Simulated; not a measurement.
NbGe2P4:
```xyz
7
Lattice="3.6202 0.0000 0.0000 -1.8101 3.1352 0.0000 0.0000 0.0000 46.0000" Properties=species:S:1:pos:R:3 pbc="T T F"
P      0.0000     2.0901    18.1677
Ge     1.8101     1.0451    19.2293
P      1.8101     1.0451    21.5632
Nb     0.0000     0.0000    23.0000
P      1.8101     1.0451    24.4368
Ge     1.8101     1.0451    26.7707
P      0.0000     2.0901    27.8323
```
The layer is periodic in x and y and isolated along z.

In-plane strain on the PBE-relaxed layer, atoms relaxed; PBE in a plane-wave PAW code. Strained cells keep their symmetry and size, so buckling under compression is not allowed; words on stability below refer to the unstrained layer.

```json
[
 {"strain x / y (%)": "-2 / -2", "ΔE (meV/atom)": "[?]", "tension xx (N/m)": "[?]", "tension yy (N/m)": "[?]", "thickness (Å)": "[?]", "work function (eV)": "[?]"},
 {"strain x / y (%)": "-1 / 0", "ΔE (meV/atom)": "0.9", "tension xx (N/m)": "-1.88", "tension yy (N/m)": "-0.46", "thickness (Å)": "9.69", "work function (eV)": "5.41"},
 {"strain x / y (%)": "0 / 0", "ΔE (meV/atom)": "0.0", "tension xx (N/m)": "0.00", "tension yy (N/m)": "0.00", "thickness (Å)": "9.66", "work function (eV)": "5.42"},
 {"strain x / y (%)": "1 / 0", "ΔE (meV/atom)": "[?]", "tension xx (N/m)": "[?]", "tension yy (N/m)": "[?]", "thickness (Å)": "[?]", "work function (eV)": "[?]"},
 {"strain x / y (%)": "2 / 2", "ΔE (meV/atom)": "8.9", "tension xx (N/m)": "4.25", "tension yy (N/m)": "4.25", "thickness (Å)": "9.57", "work function (eV)": "5.48"}
]
```

Q: Complete the blanks.

A: 
- -2 / -2, ΔE (meV/atom): 9.5
- -2 / -2, tension xx (N/m): -4.83
- -2 / -2, tension yy (N/m): -4.83
- -2 / -2, thickness (Å): 9.77
- -2 / -2, work function (eV): 5.36
- 1 / 0, ΔE (meV/atom): 0.9
- 1 / 0, tension xx (N/m): 1.77
- 1 / 0, tension yy (N/m): 0.46
- 1 / 0, thickness (Å): 9.64
- 1 / 0, work function (eV): 5.44

Space group P-6m2 (MA2Z4 (prismatic core, outer Z over the empty site)-type). The layer was typed in or built on a layer type; whether it exists free-standing was not checked. The PBE relaxation kept the symmetry of its start; whether a distortion lowers the energy is not shown. The workflow began spin-polarised and lost its moments. The cell computed holds one magnetic atom, so no antiferromagnetic order was within reach.

Potentials: the later of the program's two PAW sets.
